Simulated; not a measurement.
Here is the system:

TiRu (CsCl type)

```xyz
4
Lattice="6.0420 0.0000 0.0000 3.0210 3.0210 0.0000 0.0000 0.0000 3.0210" Properties=species:S:1:pos:R:3 pbc="T T T"
Ti     0.0000     0.0000     0.0000
Ti     3.0210     0.0000     0.0000
Ru     7.5525     1.5105     1.5105
Ru     4.5315     1.5105     1.5105
```

The atoms are displaced by Q × the pattern below (from a DFPT mode at M = (0.5, 0.5, 0.0), largest move 1; Q in Å), at fixed cell. (q is in reciprocal vectors of the primitive cell; the cell shown is doubled to hold the pattern.)

| atom | x | y | z |
|---|---|---|---|
| Ru3 | 0.000 | 0.000 | -1.000 |
| Ru4 | 0.000 | 0.000 | 1.000 |

Atoms not listed stay in place.

Level of theory: LDA (plane waves to 420 eV, PAW, scalar-relativistic). k mesh 15×15×15 (Γ-centred), Fermi-Dirac smearing 0.05 eV. The energy includes the smearing's −TS. With partly filled bands, energies and forces of such displacements shift with the k mesh and the smearing. TiRu is run without spin polarisation. TiRu was relaxed with its symmetry unable to fall. The zero of ΔE is the undisplaced structure.

The scan covers Q from -0.180 to 0.180 Å in 13 points.

Question: Which space group does the distorted structure have?

Answer: P4/nmm (No. 129), lowered from Pm-3m.

Question: What is the energy change at Q = 0.180 Å?

Answer: 335 meV/cell.

Question: What harmonic wavenumber does the curvature at Q = 0 give?

Answer: 170 cm⁻¹.

(For displaced atoms, the force is minus the slope of the energy, and its curvature is a force constant, which sets phonon frequencies.)
